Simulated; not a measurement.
Input and command of a calculation (plane waves; scalar-relativistic PAW potentials unless the input names others):

```yaml
crystal:
  lattice:
    - [4.2041099665, 0.0, 0.0]
    - [0.0, 4.2041099665, 0.0]
    - [0.0, 0.0, 24.9455093324]
  atoms:
    - { symbol: Sn, position: [0.5, 0.5, 0.3407426919] }
    - { symbol: Se, position: [0.0, 0.0, 0.3407426919] }
    - { symbol: Sn, position: [0.0, 0.0, 0.4539217638] }
    - { symbol: Se, position: [0.5, 0.5, 0.4541520928] }
    - { symbol: Sn, position: [0.5, 0.5, 0.5772050552] }
    - { symbol: Se, position: [0.0, 0.0, 0.57025803] }
    - { symbol: C, position: [1.0, 0.5, 0.5872022444], spin: 2.0 }
basis:
  ecutwfc: 420
kpoints:
  mp_grid: { grid: [6, 6, 1] }
hamiltonian:
  xc: pbesol
scf:
  occupations: { method: fermi_dirac, width: 0.3 }
  n_extra_bands: 0
  max_iter: 75
output:
  forces: true
  eigenvalues: true
magnetization:
  spin_polarized: true
efield:
  axis: 3
  dipole_correction: true
  ramp_width: 0.04
```

```bash
dft run input.yaml --threads 2 --pin off --max-ram 5120MiB --backend cpu --events-out ev --progress --plain --runs-dir out
```

**Question.** What is wrong with this input?

**Answer.** The program refuses it, because of too few bands (scf.n_extra_bands: not typed → 0). Also changed, but not at fault: scf.occupations: {"method": "gaussian", "width": 0.05} → {"method": "fermi_dirac", "width": 0.3}. With the sound run's settings it is accepted.

Abridged log:
```
Error: inconsistent input (scf.n_extra_bands): n_bands = 47 cannot host the net starting moment |Σ_I m_I| = 2.0000 μB: with N_el = 94 the majority spin channel must hold (N_el + |M|)/2 = 48.0000 electrons at no more than one per band — at least 48 bands (47 bands cap the reachable moment at 2·n_bands − N_el = 0.0000 μB); raise scf.n_extra_bands until at least 48 bands are solved (omitted, it auto-derives to 68)
```